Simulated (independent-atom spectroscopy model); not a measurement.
## X-ray fluorescence of LiNbO₃

Material: LiNbO₃, density 4.65 g/cm³ (nominal value). Calculated with the Sherman equation for a thick sample under monochromatic light: primary fluorescence only, ideal detector. Only a fixed set of main lines is modelled (Kα, Kβ; from Sc Lℓ, Lη, Lα, Lβ1-4,6,15, Lγ1-3; from Gd Mα and Mβ, which are rough), and Siegbahn partners within 80 eV are merged at their weighted mean. Lines under 1 keV or 0.3 % are left out.

Input settings:

```yaml
task: "xrf"
elements: ["Li", "Nb", "O"]
counts: [1, 1, 3]
density: 4.65   # g/cm^3
photon_energy: 22.163   # keV
incidence_angle: 90   # deg
take_off_angle: 30   # deg
```

Conditions: 22.163 keV photons, incidence 90°, take-off 30° from the surface.

```csv
energy (keV),assignment,relative intensity,depth (μm)
2.166,"Nb Lα1,2",0.30,1.6
16.521,Nb Kα2,52.0,33
16.615,Nb Kα1,100.0,34
18.617,"Nb Kβ1,3",28.4,38
18.952,Nb Kβ2,4.3,38
```

The depth is the 1/e sampling depth of each line in this geometry.

No peak is listed for Li, O: its lines are not excited, lie outside the range or fall under the cut.
